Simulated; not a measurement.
## Relaxing Ta2W4C3

These are results of DFT r2SCAN, scalar-relativistic, plane waves, PAW, not measurements. Settings: 500 eV cutoff, 8×12×12 k-mesh, Gaussian smearing of 0.10 eV, no spin polarisation.

What was changed: 4 of 6 Ta sites taken by W, cell and atoms relaxed.

Spin–orbit coupling is left out, which can shift energies with elements as heavy as these.

Command:

```bash
dft run input.yaml --threads 2 --pin off --max-ram 5120MiB --backend cpu --events-out ev --progress --plain --runs-dir out
```

Input:

```yaml
crystal:
  lattice:
    - [0.0, 0.0, -4.7490322493]
    - [-4.6050577611, -2.658731338, 0.0]
    - [0.0, 5.317462676, 0.0]
  atoms:
    - { symbol: W, position: [0.7462136639, 0.6666666667, 0.6666666667] }
    - { symbol: Ta, position: [0.7462136639, 0.0, 0.3333333333] }
    - { symbol: W, position: [0.7462136639, 0.3333333333, 1.0] }
    - { symbol: Ta, position: [0.2537863361, 0.3333333333, 0.3333333333] }
    - { symbol: W, position: [0.2537863361, 0.6666666667, 1.0] }
    - { symbol: W, position: [0.2537863361, 1.0, 0.6666666667] }
    - { symbol: C, position: [0.0, 0.0, 0.0] }
    - { symbol: C, position: [0.0, 0.3333333333, 0.6666666667] }
    - { symbol: C, position: [0.0, 0.6666666667, 0.3333333333] }
basis:
  ecutwfc: 500
kpoints:
  mp_grid: { grid: [8, 12, 12] }
hamiltonian:
  xc: r2scan
scf:
  occupations: { method: gaussian, width: 0.1 }
output:
  forces: true
  stress: true
  eigenvalues: true
relax:
  adjacent_minimum: "off"
  f_tol: 0.015
  max_steps: 60
  cell: { stress_tol: 0.15 }
```

F is the free energy. Steps run on the plane waves of an earlier cell, but the last one, and at times one on the way, on a freshly chosen basis, so a repeated geometry can differ a little in energy.

At step 2 the energy rises: a step can overshoot before the optimiser corrects it.

Steps:

| step | F − F(1) (eV) | largest force component (eV/Å) | V (Å³/atom) | P (GPa) |
| --- | --- | --- | --- | --- |
| 1 | 0.0000 | 0.556 | 12.921 | -1.34 |
| 2 | 0.1099 | 1.276 | 12.700 | 4.09 |
| 3 | -0.0422 | 0.100 | 12.898 | -0.65 |
| 4 | -0.0444 | 0.031 | 12.874 | 0.14 |
| 5 | -0.0445 | 0.007 | 12.878 | 0.01 |
| 6 | -0.0444 | 0.007 | 12.878 | 0.01 |

Relaxed structure:

```
CELL_PARAMETERS angstrom
0.00852 0.00492 -4.71792
-4.60653 -2.65958 0.01102
-0.00606 5.32966 -0.00551
ATOMIC_POSITIONS crystal
W 0.75001 0.66758 0.66896
Ta 0.74078 0.99635 0.33333
W 0.75001 0.33195 0.99771
Ta 0.25922 0.33698 0.33333
W 0.24999 0.66576 0.99771
W 0.24999 0.00138 0.66896
C 0.00000 0.00092 0.00183
C 0.00000 0.33242 0.66483
C 0.00000 0.66667 0.33333
```

The structure is monoclinic, space group C2/m (No. 12). Conventional cell: a = 5.319 Å, b = 9.237 Å, c = 4.718 Å, α = 90.00°, β = 90.24°, γ = 90.00°. W (site symmetry 1) has 3 C at 2.13 to 2.14 Å as nearest neighbours. Ta (site symmetry m) is surrounded by 3 C at 2.14 to 2.16 Å. C (site symmetry 2) has 4 W at 2.13 Å and 2 Ta at 2.16 Å as nearest neighbours. C (site symmetry 2/m) is surrounded by 4 W at 2.14 Å and 2 Ta at 2.14 Å.

The run converged. Time: 9.6 min on 2 threads of Intel(R) Xeon(R) 6975P-C (Granite Rapids), on a shared host, peak memory 2.1 GiB.